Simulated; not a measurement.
ZrPbO$_{3}$: stationary points along a deformation path

These are results of DFT PBE, scalar-relativistic, plane waves, PAW, not measurements. The runs took a 420 eV cutoff, a Γ-centred 8×8×8 mesh and Gaussian smearing (0.05 eV). Spin–orbit coupling is left out, which matters for the heavy elements here. No spin polarisation. Energies are free energies at this smearing, counted from the undisturbed cell; pressure is positive in compression.

The starting cell (as given, not relaxed at this level; it stands at -2.4 GPa, and it needn't be the usual structure):

```xyz
5
Lattice="4.2089 0.0000 0.0000 0.0000 4.2089 0.0000 0.0000 0.0000 4.2089" Properties=species:S:1:pos:R:3 pbc="T T T"
Zr    0.0000    0.0000    0.0000
Pb    2.1045    2.1045    2.1045
O     2.1045    0.0000    0.0000
O     0.0000    0.0000    2.1045
O     0.0000    2.1045    0.0000
```

At fixed volume and fractional coordinates, lengths along (0.577, 0.577, 0.577) are scaled against those across it; ρ is that ratio over its starting value. V = 14.912 Å³/atom. Δσ is the stress along the axis less the mean stress across it (compression positive).

```
    ρ  ΔE (meV/atom)  Δσ (GPa) space group
0.500         2239.1    141.04         R-3m
0.600         1074.6     73.23         R-3m
0.710          473.7     44.78         R-3m
0.850          105.7     21.09         R-3m
0.930           20.9      9.32         R-3m
1.000            0.0      0.00        Pm-3m
1.080           23.1     -9.65         R-3m
1.200          129.2    -22.83         R-3m
1.410          464.4    -44.67         R-3m
1.700         1099.0    -60.26         R-3m
2.000         1716.6    -60.28         R-3m
```

Question: How does the stress give the slope of the energy, and where is the energy stationary?

Answer: Along the path d ln(length) is 2/3 d ln ρ on the axis and −1/3 d ln ρ across it, so dE/d ln ρ = −(2/3) V Δσ: the energy falls with ρ where Δσ is positive. Δσ vanishes or changes sign at ρ = 1.000 (Pm-3m), a minimum at 0.0 meV/atom. Pairs of stationary points between two samples would go unseen, and could change a minimum read from distant neighbours into a maximum. At ρ = 1.000 the cell is cubic, where symmetry alone makes the stress isotropic and the slope zero.

Question: Which shear constant sets the curvature at ρ = 1?

Answer: For a cubic crystal E/V = (2/3) C (ln ρ)² with C = C44, so Δσ = −2C ln ρ. The parabola of Δσ against ln ρ through ρ = 0.930, 1 and 1.080 gives C ≈ 63 GPa with the ions clamped, rough because the steps are large. It is the stress–strain coefficient at this cell's pressure of -2.4 GPa, not the zero-pressure constant.

The gap closes along the scan, which can put kinks into the curve.

Symmetry holds off the tilts and polar distortions that many cubic perovskites undergo.

Timing: 11 of the runs behind this (PBE single point; inputs of 5 atoms) needed 2.5 to 4.7 s of wall time each (median 4.3 s), on one thread (processor not recorded). The program was a development build.
